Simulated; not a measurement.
According to plane-wave PAW PBE, BaMoO$_{3}$ in the cubic perovskite structure (Pm-3m) relaxes to a = 4.060 Å. Ba has 12 nearest neighbours from 2.87 Å (cuboctahedral); Mo has 6 nearest neighbours from 2.03 Å (octahedral). Against the elements it lies at -2.37 eV/atom, with no fitted shifts.

Electronic character: metallic (no gap).

The workflow started from a Materials Project entry (that database holds measured and hypothetical structures alike); the Crystallography Open Database copy checked does not list it. Its standing as an ambient phase is unchecked. The cell was relaxed with PBE under the symmetry of its start; its stability against distortions is not shown here. The run is not spin-polarised. No Hubbard U is applied. The references are the lowest solids computed at this level, not always the standard phases (solids in place of the gases). Scalar-relativistic: spin–orbit coupling is off unless named, which matters more the heavier the elements.

Potentials: the later of the program's two PAW sets.
